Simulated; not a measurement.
C4H:
```xyz
10
Lattice="2.5278 0.0000 0.0000 -1.2639 2.1892 0.0000 0.0000 0.0000 44.0000" Properties=species:S:1:pos:R:3 pbc="T T F"
C      0.0000     1.4594    18.6714
C      1.2639     0.7297    19.1588
C      1.2639     0.7297    20.7122
C      0.0000     0.0000    21.2264
C      0.0000     0.0000    22.7736
C      0.0000     1.4594    23.2878
C      0.0000     1.4594    24.8412
C      1.2639     0.7297    25.3286
H      0.0000     1.4594    17.5623
H      1.2639     0.7297    26.4377
```
Free-standing layer in the xy plane with vacuum along z and no interaction between images.

Relaxed with PBE. Independent particles, no excitons; A = (ω/c) L ε₂ for a thin sheet at normal incidence, 0.1 eV broadening.

Task: Tabulate the unnamed absorbance from the program at the PBE level (PAW).

Result: 

| E (eV) | A xx (%) |
|---|---|
| 0.2 | 0.0 |
| 0.4 | 0.0 |
| 0.6 | 0.0 |
| 0.8 | 0.0 |
| 1.0 | 0.0 |
| 1.2 | 0.0 |
| 1.4 | 0.0 |
| 1.6 | 0.0 |
| 1.8 | 0.0 |
| 2.0 | 0.0 |
| 2.2 | 0.0 |
| 2.4 | 0.0 |
| 2.6 | 0.0 |
| 2.8 | 0.0 |
| 3.0 | 0.0 |
| 3.2 | 0.1 |
| 3.4 | 0.1 |
| 3.6 | 0.1 |
| 3.8 | 0.1 |
| 4.0 | 0.2 |
| 4.2 | 0.4 |
| 4.4 | 0.5 |
| 4.6 | 0.7 |
| 4.8 | 0.8 |
| 5.0 | 0.9 |
| 5.2 | 0.9 |
| 5.4 | 1.0 |
| 5.6 | 1.0 |
| 5.8 | 1.3 |
| 6.0 | 1.5 |
| 6.2 | 1.7 |
| 6.4 | 2.7 |
| 6.6 | 8.7 |
| 6.8 | 9.0 |
| 7.0 | 8.8 |
| 7.2 | 8.9 |
| 7.4 | 9.5 |
| 7.6 | 13.4 |
| 7.8 | 13.6 |
| 8.0 | 13.5 |

Space group P-3m1 (diamond (111) sheet of 4 bilayers). The layer was typed in or built on a layer type; whether it exists free-standing was not checked. Symmetry was held in the PBE relaxation; whether a distortion lowers the energy is not shown.

Potentials: the later of the program's two PAW sets.
